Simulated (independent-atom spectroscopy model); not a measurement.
X-ray reflectivity of Pd / MoSe₂ / CuO / Si / SrTiO₃

Simulated: specular X-ray reflectivity by Parratt recursion with Névot-Croce roughness and Henke factors; no beam divergence or background; θ is the grazing angle of incidence, not 2θ. Photon energy 17479.3 eV; layers from the top.

| layer | density (g/cm³) | thickness (nm) | roughness of its top (nm) |
| --- | --- | --- | --- |
| Pd | 11.69 | 6.11 | 0.65 |
| MoSe₂ | 6.79 | 35.5 | 0.85 |
| CuO | 5.88 | 9 | 0.27 |
| Si | 2.04 | 2.26 | 0.5 |
| SrTiO₃ | 5.12 | substrate | 0.73 |

(θ (°), log₁₀ R): (0.060, -0.01), (0.070, -0.01), (0.080, -0.01), (0.090, -0.01), (0.100, -0.01), (0.110, -0.01), (0.120, -0.02), (0.130, -0.02), (0.140, -0.02), (0.150, -0.03), (0.160, -0.06), (0.170, -0.13), (0.180, -0.22), (0.190, -0.25), (0.200, -0.36), (0.210, -0.44), (0.220, -0.45), (0.230, -0.68), (0.240, -0.69), (0.250, -0.71), (0.260, -1.02), (0.270, -1.08), (0.280, -1.01), (0.290, -1.31), (0.300, -1.64), (0.310, -1.42), (0.320, -1.57), (0.330, -2.23), (0.340, -2.02), (0.350, -1.91), (0.360, -2.52), (0.370, -2.82), (0.380, -2.28), (0.390, -2.60), (0.400, -3.64), (0.410, -2.49), (0.420, -2.47), (0.430, -3.30), (0.440, -2.83), (0.450, -2.41), (0.460, -2.62), (0.470, -3.36), (0.480, -2.70), (0.490, -2.49), (0.500, -2.80), (0.510, -3.32), (0.520, -2.78), (0.530, -2.68), (0.540, -3.07), (0.550, -3.42)

The reflectivity stays below one half from 0.2° on. Away from its ends the grid shows 8 minima deeper than 0.02 in log₁₀ R, and log₁₀ R is -3.4 at 0.55°. Above the critical angle this step would barely resolve the fastest fringes.
